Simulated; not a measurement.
Relaxed-ion elastic tensor of CaF₂ in space group Pnma (No. 62; Ca on 4c, F on 4c, F on 4c) in GPa (Voigt order), r²SCAN (plane waves, PAW); density 3.52 g/cm³, 12.28 Å³ per atom.

```
 153  50.0  59.7   0.0   0.0   0.0
50.0   129  56.1   0.0   0.0   0.0
59.7  56.1   160   0.0   0.0   0.0
 0.0   0.0   0.0  15.8   0.0   0.0
 0.0   0.0   0.0   0.0  39.5   0.0
 0.0   0.0   0.0   0.0   0.0  49.5
```

**Question.** Is the crystal mechanically stable?

**Answer.** Yes: the smallest eigenvalue of C is 15.8 GPa.

**Question.** Work out the Voigt, Reuss and Hill averages.

**Answer.** K_V = 85.9, K_R = 84.8, K_H = 85.4; G_V = 39.4, G_R = 32.8, G_H = 36.1 GPa.

**Question.** Give Young's modulus, Poisson's ratio, Pugh's ratio and the universal anisotropy index.

**Answer.** E = 9KG/(3K + G) = 94.9 GPa; ν = 0.31; K/G = 2.37 (ductile by the Pugh limit of 1.75); A_U = 5G_V/G_R + K_V/K_R − 6 = 1.02.

**Question.** Estimate the sound speeds and the Debye temperature.

**Answer.** v_l = √((K + 4G/3)/ρ) = 6160 m/s, v_t = √(G/ρ) = 3200 m/s, mean 3580 m/s; Θ = (h/k)(3n/4πV)^(1/3) v_m = 462 K.

**Question.** How much does each axis shrink under pressure?

**Answer.** Linear compressibilities β_i = Σ_j S_ij (j = 1 to 3): x 3.7, y 5.0, z 3.1 per TPa.

The workflow started from a Materials Project entry (that database holds measured and hypothetical structures alike); the Crystallography Open Database copy checked does not list it. It is not the phase usual at ambient conditions (space group No. 225). Symmetry was held in the r²SCAN relaxation; whether a distortion lowers the energy is not shown.

Potentials: the earlier of the program's two PAW sets. The files were generated under PBE; for other functionals the program regenerates the frozen cores, and for LDA and PBEsol the local potential too.
